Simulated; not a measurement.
A run. Input:

Input:
```yaml
crystal:
  lattice:
    - [6.1440569059, 0.0, 0.0]
    - [0.0, 7.1462204384, 0.0]
    - [-1.9961077765, 0.0, 5.7375400566]
  atoms:
    - { symbol: Zr, position: [0.0, 0.8310973933, 0.75] }
    - { symbol: Zr, position: [0.0, 0.1689026067, 0.25] }
    - { symbol: Cl, position: [0.7371125413, 0.3729899644, 0.0095120719] }
    - { symbol: Cl, position: [0.2628874587, 0.6270100356, 0.9904879281] }
    - { symbol: Cl, position: [0.2628874587, 0.3729899644, 0.4904879281] }
    - { symbol: Cl, position: [0.7371125413, 0.6270100356, 0.5095120719] }
    - { symbol: Cl, position: [0.2345814428, 0.8893752487, 0.4959610331] }
    - { symbol: Cl, position: [0.7654185572, 0.1106247513, 0.5040389669] }
    - { symbol: Cl, position: [0.7654185572, 0.8893752487, 0.0040389669] }
    - { symbol: Cl, position: [0.2345814428, 0.1106247513, 0.9959610331] }
kpoints:
  mp_grid: { grid: [5, 4, 5] }
  band_path:
    path:
      - [[0.0, 0.0, 0.0], [0.0, 0.5, 0.0], [0.0, 0.5, 0.5], [0.0, 0.0, 0.5], [0.0, 0.0, 0.0], [-0.5, 0.0, 0.5], [-0.5, 0.5, 0.5], [0.0, 0.5, 0.0], [-0.5, 0.5, 0.0], [-0.5, 0.0, 0.0], [0.0, 0.0, 0.0]]  # Γ-Z-D-B-Γ-A-E-Z-C_2-Y_2-Γ
      - [VBM, CBM]
    npoints: 11
basis: { xc_grid: 2 }
hamiltonian:
  xc: lda
  pseudopotentials: { kind: paw }
scf:
  n_extra_bands: 20
  convergence: { dr2_threshold: 0.0000000001 }
  occupations: { method: fixed }
checkpoint: { write: static.run }
output:
  forces: true
  stress: true
  eigenvalues: true
  cutoff_correction: 700 eV
  dos:
    e_range: [-15.0, 12.0]
    de: 0.05
    nscf_kmesh: { grid: [7, 6, 8] }
    projected: { site_lists: { cell: [Cl, Zr] } }
```

Output (shortened):

```
Pseudopotential: Zr, paw, valence charge 12
Pseudopotential: Cl, paw, valence charge 7
Functional definition: SPW92
Crystal: 10 atoms, lattice volume = 251.917 Å³
Basis set: ecut = 420 eV, 4911 PW (Γ), exchange–correlation on 90×96×90 points (8 copies of the dense FFT grid, shifted against one another)
Bands: 60, of which v1, the nominal top of the filled ones, is band 40 counted from 1 (39 counted from 0)
Symmetry: 4 space group operations
Space group: P2/c (ITA 13), of the structure as read, at distance tolerance 6.3e-5 Å
k-points: 39 of 100
SCF iter   1: F=—  HF=-16525.218987 eV  |F-HF|=—  |Δ(HF+E_count)|=         —  Δρ=7.21e-3  dr2=1.73e-1  ethr=1.77e-3  ⟨swp⟩=4.8  Hψ=8297  notcnv=0  defer=595
preconditioner: auto → Resta (q_TF=auto, 2.254 Å⁻¹)
SCF iter   2: F=—  HF=-16525.183443 eV  |F-HF|=—  |Δ(HF+E_count)|=   3.55e-2  Δρ=3.23e-3  dr2=1.83e-2  ethr=2.16e-4  ⟨swp⟩=2.4  Hψ=3219  notcnv=0  defer=701
SCF iter   3: F=—  HF=-16525.180065 eV  |F-HF|=—  |Δ(HF+E_count)|=   3.38e-3  Δρ=1.73e-3  dr2=5.03e-3  ethr=2.28e-5  ⟨swp⟩=2.1  Hψ=2634  notcnv=0  defer=702
SCF iter   4: F=—  HF=-16525.178982 eV  |F-HF|=—  |Δ(HF+E_count)|=   1.08e-3  Δρ=1.78e-4  dr2=8.59e-5  ethr=6.29e-6  ⟨swp⟩=2.5  Hψ=3198  notcnv=0  defer=607
SCF iter   5: F=—  HF=-16525.178999 eV  |F-HF|=—  |Δ(HF+E_count)|=   1.71e-5  Δρ=6.65e-5  dr2=8.65e-6  ethr=1.07e-7  ⟨swp⟩=2.0  Hψ=2968  notcnv=0  defer=542
SCF iter   6: F=—  HF=-16525.179003 eV  |F-HF|=—  |Δ(HF+E_count)|=   4.29e-6  Δρ=9.54e-6  dr2=2.96e-7  ethr=1.08e-8  ⟨swp⟩=2.7  Hψ=3156  notcnv=0  defer=542
SCF iter   7: F=—  HF=-16525.178982 eV  |F-HF|=—  |Δ(HF+E_count)|=   2.13e-5  Δρ=2.45e-6  dr2=2.06e-8  ethr=3.70e-10  ⟨swp⟩=2.0  Hψ=2797  notcnv=0  defer=542
SCF iter   8: F=—  HF=-16525.178982 eV  |F-HF|=—  |Δ(HF+E_count)|=   1.78e-8  Δρ=5.76e-7  dr2=1.06e-9  ethr=2.58e-11  ⟨swp⟩=2.0  Hψ=2671  notcnv=0  defer=542
SCF iter   9: F=-16525.178982 eV  HF=-16525.178982 eV  |F-HF|=1.09e-11  |Δ(HF+E_count)|=  6.80e-10  Δρ=1.35e-7  dr2=5.10e-11  ethr=1.00e-12  ⟨swp⟩=16.7  Hψ=14305  notcnv=0
SCF 1 converged in 9 iterations: F = -16525.178982 eV  dr2 = 5.10e-11
NSCF: frozen V_eff on 80 k-points
NSCF: frozen V_eff on 80 k-points
NSCF: frozen V_eff on 80 k-points
NSCF: frozen V_eff on 55 k-points
NSCF: frozen V_eff on 20 k-points
NSCF: frozen V_eff on 25 k-points
NSCF: frozen V_eff on 25 k-points
NSCF: frozen V_eff on 10 k-points
NSCF: frozen V_eff on 18 k-points
NSCF: frozen V_eff on 10 k-points
NSCF: frozen V_eff on 10 k-points
NSCF: frozen V_eff on 4 k-points
NSCF: frozen V_eff on 123 k-points
NSCF: frozen V_eff on 116 k-points
SCF converged after 9 iterations
Free energy (F): -16525.178982 eV
Harris-Foulkes:  -16525.178982 eV  (|F-HF|=1.09e-11)
Internal energy: -16525.178982 eV  (E = F + TS)
E sigma→0 (E₀):  -16525.178982 eV
Estimated correction to a cutoff of 700 eV: -0.005143 eV
Fermi energy:    2.681980 eV
--- Per-component energies (eV) ---
  E_band       = -581.074963
  E_kinetic    = 1954.154568
  E_local      = -4366.979918  (includes V_loc(G=0)·N_el)
  E_nonlocal   = 405.288191
  E_hartree    = 1463.522601
  E_xc         = -1167.187931
  E_vxc        = -1351.263417  (∫ρ·V_xc dr)
  E_paw        = -10697.756095  (= ΣΔE_a)
  E_vpaw       = -149.320487  (= ΣTr[D̂ρ^β])
  E_aug_tail   = 0.000843  (compensation charges beyond the density's cutoff)
  E_ewald      = -4118.485976
  E_core_change = 2.264736  (= ΣΔE_core)
  E_smearing   =  0.000000  (= −TS)
  E_closure    = 0.000000  (closes the sum)
  Σ components = -16525.178982   (vs F -16525.178982, Δ=0.00e0)
  [band-id]    e_kinetic+e_local+e_nonlocal+2·e_hartree+e_vxc+e_vpaw+e_augmentation_tail = -581.075019   (vs E_band -581.074963, Δ=-5.54e-5)
--- Forces (eV/Å), atoms counted from 1 ---
  atom   1  Zr     0.00000000    -0.00000210     0.00000000
  atom   2  Zr     0.00000000     0.00000210     0.00000000
  atom   3  Cl    -0.00026450    -0.00012840    -0.00018221
  atom   4  Cl     0.00026450     0.00012840     0.00018221
  atom   5  Cl     0.00026450    -0.00012840     0.00018221
  atom   6  Cl    -0.00026450     0.00012840    -0.00018221
  atom   7  Cl     0.00074193    -0.00054932     0.00068363
  atom   8  Cl    -0.00074193     0.00054932    -0.00068363
  atom   9  Cl    -0.00074193    -0.00054932    -0.00068363
  atom  10  Cl     0.00074193     0.00054932     0.00068363
  max |Σ_I F_I| component: 0.00e0 eV/Å
--- Stress (GPa, compression-positive) ---
        0.003441       0.000000       0.003200
        0.000000       0.001274       0.000000
        0.003200       0.000000       0.000500
  P = ⅓ Tr σ = 0.0017 GPa (0.017 kbar)
--- Band table (eV; the first three rows and the last of 39) ---
  k-point 0: bands = ["-45.1651", "-45.1600", "-23.3609", "-23.3291", "-23.3262", "-23.3027", "-23.2829", "-23.2809", "-11.4247", "-10.7768", "-10.5982", "-10.5871", "-10.2602", "-10.0124", "-9.9918", "-9.9875", "-1.1351", "-1.0044", "-0.6592", "-0.4514", …
  k-point 1: bands = ["-45.1646", "-45.1605", "-23.3601", "-23.3358", "-23.3234", "-23.3054", "-23.2802", "-23.2782", "-11.3496", "-10.7772", "-10.6638", "-10.6171", "-10.2308", "-10.0278", "-9.9998", "-9.9881", "-0.9170", "-0.8922", "-0.5967", "-0.5757", …
  k-point 2: bands = ["-45.1633", "-45.1618", "-23.3561", "-23.3472", "-23.3181", "-23.3114", "-23.2759", "-23.2750", "-11.1495", "-10.9022", "-10.7138", "-10.6728", "-10.1726", "-10.1039", "-9.9832", "-9.9808", "-0.8044", "-0.7549", "-0.4527", "-0.3575", …
  k-point 38: bands = ["-45.1646", "-45.1605", "-23.3601", "-23.3357", "-23.3235", "-23.3058", "-23.2807", "-23.2779", "-11.1838", "-10.7941", "-10.7292", "-10.6669", "-10.3002", "-10.0362", "-10.0265", "-9.9532", "-0.8644", "-0.5217", "-0.4975", "-0.4674", …
```

Cost: around 6 core-minutes (rough) on shared cores.

The first step of the workflow began from a Materials Project structure, measured or hypothetical; the Crystallography Open Database files this formula in space group No. 13, but the cells were not matched. Whether it is the stable phase at ambient conditions was not checked. The LDA relaxation kept the symmetry of its start; its stability against distortions is not shown here. The run is not spin-polarised. A crystal of weakly bound chains computed without a dispersion correction: the cell and the soft elastic constants depend strongly on that. Spin–orbit coupling is left out wherever it is not named.

Potentials: the later of the program's two PAW sets.

The program is a plane-wave DFT code.
